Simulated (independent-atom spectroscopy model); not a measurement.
## Neutron scattering length density of Ca₃CoO₆

Material: Ca₃CoO₆, density 3.552 g/cm³ (from a DFT-relaxed cell). Calculated from tabulated bound coherent scattering lengths (real part) and cross sections, with absorption scaled as 1/v; nuclear scattering only.

Wavelength 10 Å.

```
Scattering length density                                : 4.00 × 10⁻⁶ Å⁻²
Critical q                                               : 0.0142 Å⁻¹
Absorption coefficient                                   : 1.66 cm⁻¹
Incoherent coefficient                                   : 0.0385 cm⁻¹
N × coherent cross section (no crystal structure)        : 0.268 cm⁻¹
1/e length, absorption and incoherent                    : 5.88 mm
X-ray scattering length density at Cu Kα (rₑNΣf₁, Henke) : 29.4 × 10⁻⁶ Å⁻²
```
